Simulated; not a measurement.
## RaB in the CrB-type structure

Method: PBE, scalar-relativistic; no spin polarisation; PAW, 600 eV, Γ-centred 8×8×10 mesh, 0.05 eV Gaussian smearing; PAW files: the program's generated set soft_2.

```xyz
4
Lattice="2.1344 -8.4066 0.0000 2.1344 8.4066 0.0000 0.0000 0.0000 3.3684" Properties=species:S:1:pos:R:3 pbc="T T T"
Ra    2.1344   -6.3791    0.8421
Ra    2.1344    6.3791    2.5263
B     2.1344   -0.1447    0.8421
B     2.1344    0.1447    2.5263
```

This is a trial structure made by placing the elements on a prototype's sites, so it needn't be the stable form.

The geometry was relaxed with PBE and stays fixed; the gap of the first row includes a band path, the others are on their meshes. A negative pressure means that the level wants a smaller cell.

```csv
level,k-mesh,gap (eV),P (GPa),rough cost (core-min)
PBE,8×8×10,metal,0.0,–
```

(1) Give the gap and the pressure for PBEsol (8×8×10).

Answer:

(1) Gap zero (metallic), pressure -1.6 GPa; cost about 60 core-seconds.

**Reading the ladder.**

To first order a pressure P at this geometry moves the equilibrium volume by ΔV/V ≈ P/B0, with B0 = 22 GPa from PBE's equation of state: PBEsol −1.60/22.3 = −7.2 %, about 28.0 Å³/atom (from 30.22). These are estimates, not relaxations, and those over 6 % overshoot where the cell shrinks, since it stiffens.

No row holds spin–orbit coupling, which matters for elements this heavy.

Pressures are a third of the stress tensor's trace; costs are rough, on shared cores (Arm Neoverse V1).
